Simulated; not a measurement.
An input:

Input:
```yaml
crystal:
  lattice:
    - [4.4204555739, 0.0, 0.0]
    - [0.0, 4.4204555739, 0.0]
    - [0.0, 0.0, 4.4204555739]
  atoms:
    - { symbol: B, position: [0.25, 0.0, 0.5] }
    - { symbol: B, position: [0.5, 0.25, 0.0] }
    - { symbol: B, position: [0.5, 0.75, 0.0] }
    - { symbol: B, position: [0.75, 0.0, 0.5] }
    - { symbol: B, position: [0.0, 0.5, 0.75] }
    - { symbol: B, position: [0.0, 0.5, 0.25] }
    - { symbol: N, position: [0.25, 0.5, 0.0] }
    - { symbol: N, position: [0.0, 0.25, 0.5] }
    - { symbol: N, position: [0.0, 0.75, 0.5] }
    - { symbol: N, position: [0.75, 0.5, 0.0] }
    - { symbol: N, position: [0.5, 0.0, 0.75] }
    - { symbol: N, position: [0.5, 0.0, 0.25] }
kpoints:
  mp_grid: { grid: [6, 6, 6] }
hamiltonian:
  xc: r2scan
  pseudopotentials: { kind: paw }
scf:
  occupations: { method: gaussian, width: 0.01 }
relax:
  f_tol: 0.002
  max_steps: 60
  cell: { stress_tol: 0.03 }
output: { eigenvalues: true }
```

### Question
How many symmetry operations and irreducible k-points will the run report?

### Answer
48 operations, 20 of 216 k-points.

### Question
With a cutoff of 500 eV, how many plane waves at Γ?

### Answer
2109.

It took roughly 40 core-seconds on shared server cores.

Space group Pm-3n. The start of the workflow was typed in or built on a structure type; neither database checked (COD, Materials Project) lists it. It is not the phase usual at ambient conditions (space group No. 186, 194, 216). Symmetry was held in the r²SCAN relaxation; whether a distortion lowers the energy is not shown.

Potentials: the later of the program's two PAW sets.

The program is a plane-wave DFT code.
